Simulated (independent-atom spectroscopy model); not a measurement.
Calculated for a thin film: kinematic factor at the mean atomic weight, Rutherford cross section in the laboratory frame with L'Ecuyer screening, area = atoms × cross section. Energy loss, isotope splitting and nuclear resonances are left out, resolution is ideal, and atoms about as light as the ion give no peak. Conditions: 2 MeV ⁴He ions, scattering angle 170°.

Question: Which composition gives this spectrum?

```
energy (keV)  relative intensity
        1568                63.7
        1722               100.0
        1786                79.3
```

In this model the signal per atom, relative to the largest, is 0.268 for the peak at 1568, 0.630 for the peak at 1722, 1.00 for the peak at 1786.

A. CeZnPd
B. CeZn₃Pd₂
C. Ce₂Zn₅Pd
D. Ce₂Zn₃Pd₄

Answer: B. Assignments: 1568 Zn, 1722 Pd, 1786 Ce. Intensity over signal per atom gives Zn 63.7/0.268 ≈ 240, Pd 100.0/0.630 ≈ 160, Ce 79.3/1.00 ≈ 79, in the ratio 3 : 2 : 1.
